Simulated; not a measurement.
ZnIn$_{2}$O$_{4}$ (spinel, Fd-3m) under volume change, plane-wave PAW r²SCAN, atoms relaxed at each volume in a fixed cubic cell.

| V (Å³/atom) | E − E(relaxed) (meV/atom) | P (GPa) | gap on the k-mesh (eV) |
|---|---|---|---|
| 11.562 | 59.9 | 18.34 | 2.36 |
| 11.943 | (withheld) | (withheld) | (withheld) |
| 12.325 | 5.9 | 5.10 | 2.06 |
| 12.706 | 0.0 | -0.01 | 1.92 |
| 13.087 | (withheld) | (withheld) | (withheld) |
| 13.468 | 20.1 | -7.98 | 1.65 |
| 13.849 | 42.8 | -11.05 | 1.52 |

**Question.** What belongs in the gaps?

**Answer.** 
- 13.087, E − E(relaxed) (meV/atom): 5.3
- 13.087, P (GPa): -4.33
- 13.087, gap on the k-mesh (eV): 1.78
- 11.943, E − E(relaxed) (meV/atom): 25.0
- 11.943, P (GPa): 11.16
- 11.943, gap on the k-mesh (eV): 2.21

**Question.** What does a third-order Birch–Murnaghan fit give for V₀, B₀ and B′?

**Answer.** V₀ = 12.70 Å³/atom, B₀ = 156 GPa, B′ = 4.6.

**Question.** How does the gap respond to pressure near equilibrium?

**Answer.** dE_g/d ln V ≈ -4.6 eV, so dE_g/dP = −(dE_g/d ln V)/B₀ ≈ 30 meV/GPa (for the gap sampled on this mesh).

The cell is a constructed one: a structure type filled with these elements; the Crystallography Open Database copy checked does not list it. Its standing as an ambient phase is unchecked. The r²SCAN relaxation kept the symmetry of its start; its stability against distortions is not shown here. Scalar-relativistic: spin–orbit coupling is off unless named, which matters more the heavier the elements.

Potentials: the earlier of the program's two PAW sets. The files were generated under PBE; for other functionals the program regenerates the frozen cores, and for LDA and PBEsol the local potential too.
